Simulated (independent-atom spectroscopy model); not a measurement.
Model calculation of the specular X-ray reflectivity by Parratt recursion with Névot-Croce roughness and Henke factors; no beam divergence or background; θ is the grazing angle of incidence, not 2θ. Photon energy 8047.8 eV (λ = 1.5406 Å).

Problem. A film of Ag lies on GaAs (density 5.32 g/cm³, roughness 0.18 nm). What thickness, density and surface roughness give this curve?

(θ (°), log₁₀ R): (0.070, -0.01), (0.090, -0.02), (0.110, -0.02), (0.130, -0.03), (0.150, -0.03), (0.170, -0.04), (0.190, -0.04), (0.210, -0.05), (0.230, -0.05), (0.250, -0.06), (0.270, -0.07), (0.290, -0.08), (0.310, -0.09), (0.330, -0.11), (0.350, -0.13), (0.370, -0.16), (0.390, -0.21), (0.410, -0.32), (0.430, -0.53), (0.450, -0.76), (0.470, -0.92), (0.490, -1.04), (0.510, -1.31), (0.530, -1.26), (0.550, -1.38), (0.570, -1.70), (0.590, -1.60), (0.610, -1.58), (0.630, -1.89), (0.650, -2.06), (0.670, -1.85), (0.690, -1.90), (0.710, -2.27), (0.730, -2.36), (0.750, -2.10), (0.770, -2.15), (0.790, -2.54), (0.810, -2.69), (0.830, -2.38), (0.850, -2.36), (0.870, -2.69), (0.890, -3.06), (0.910, -2.69), (0.930, -2.55), (0.950, -2.77), (0.970, -3.31), (0.990, -3.10), (1.010, -2.78), (1.030, -2.84), (1.050, -3.30), (1.070, -3.63), (1.090, -3.10), (1.110, -2.97), (1.130, -3.22), (1.150, -3.93), (1.170, -3.59), (1.190, -3.20), (1.210, -3.22), (1.230, -3.68), (1.250, -4.35)

Solution. The curve was made with thickness 45.1 nm, density 9.38 g/cm³ and roughness 0.68 nm. In a fit the fringe spacing fixes the thickness, the fringe contrast, and the critical angle where the film's is the higher one, the density, and the decay at high angle the roughness. Three successive clear minima on this grid, from 0.97° to 1.15°, give λ/(2Δsin θ) ≈ 49 nm without a refraction correction.
